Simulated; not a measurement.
BeCdS$_{2}$:
```yaml
crystal:
  lattice:
    - [3.71808, 0.00000, 0.00000]
    - [-1.85904, 3.21995, 0.00000]
    - [0.00000, 0.00000, 6.35581]
  atoms:
    - { symbol: Cd, position: [0.33333, 0.66667, 0.02078] }
    - { symbol: S, position: [0.33333, 0.66667, 0.40979] }
    - { symbol: Be, position: [0.66667, 0.33333, 0.50771] }
    - { symbol: S, position: [0.66667, 0.33333, 0.83172] }
```

Relaxed with PBEsol. Special points in fractions of this cell's reciprocal vectors: Γ (0.000, 0.000, 0.000); M (0.500, 0.000, 0.000); K (0.333, 0.333, 0.000); A (0.000, 0.000, 0.500); L (0.500, 0.000, 0.500); H (0.333, 0.333, 0.500).

List the band energies nearest the valence-band maximum at these points for DFT-PBEsol with spin–orbit coupling with PAW potentials.

In eV from the valence-band maximum; about four levels below and three above (degenerate sets whole), none deeper than 8.9 eV; points with the same levels are listed once.

| k | below | above |
|---|---|---|
| Γ | -0.05 -0.05 0.00 0.00 | 1.81 1.81 3.52 3.52 |
| M | -2.53 -2.53 -0.80 -0.80 | 3.12 3.12 4.08 4.08 |
| K | -2.95 -2.95 -2.23 -2.17 | 3.05 3.14 5.30 |
| A | -0.26 -0.26 -0.21 -0.21 | 3.37 3.37 3.86 3.86 |
| L | -1.95 -1.95 -1.24 -1.24 | 2.51 2.51 3.38 3.38 |
| H | -2.24 -2.23 -1.64 -1.63 | 3.63 3.63 4.15 |

Space group P3m1. The start of the workflow was typed in or built on a structure type; neither database checked (COD, Materials Project) lists it. Its standing as an ambient phase is unchecked. The PBEsol relaxation kept the symmetry of its start; whether a distortion lowers the energy is not shown. The volume moved by 22 % from the start of the relaxation.

Potentials: the earlier of the program's two PAW sets. The files were generated under PBE; for other functionals the program regenerates the frozen cores, and for LDA and PBEsol the local potential too.
